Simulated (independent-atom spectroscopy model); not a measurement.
**Simulated characterisation of Ti₂Co**

Density 6.743 g/cm³ (from a cell in the Crystallography Open Database); formula mass 155 g/mol; mass fractions Ti 61.9 %, Co 38.1 %.

**Electron backscattering and penetration.** Simulated by single-scattering Monte Carlo in a thick homogeneous target (6000 tracks per energy, so values carry statistical noise): Dirac partial-wave elastic cross sections of free atoms and continuous slowing down by the Joy-Luo formula, without straggling or secondary electrons. Tracks are followed down to 3 % of the beam energy or 100 eV, whichever is larger.

Beam tilt 60° from the normal.

```tsv
beam (keV)	backscatter coefficient	mean exit energy / beam energy	depth holding 99 % of tracks (nm)	median deposition depth (nm)	radius holding 90 % of exits (nm)
2	0.48	0.72	30	6.9	20
3	0.46	0.74	56	13	36
5	0.46	0.74	130	31	80
```

**Microprobe k-ratios.** Simulated microprobe data: single-scattering Monte Carlo (8000 tracks, Dirac elastic cross sections, Joy-Luo stopping), k-ratios against notional pure-element standards, absorption on the way out, no fluorescence or Coster-Kronig feeding. H to Be give no line.

Beam 20 keV at normal incidence, take-off angle 40°.

```
 line  mass share (%)  k-ratio  k / mass fraction  escaping fraction  mean depth (nm)
Ti Kα            61.9    0.617               1.00               0.94              390
Co Kα            38.1    0.358               0.94               0.93              350
```

Run times: of two timed runs behind this (inputs of 6 atoms), the shorter took 0.41 s of wall time and the longer 1 s, on one thread of Intel Xeon at 2.6 GHz (Ice Lake). The hosts were shared with other jobs, which can slow a run.
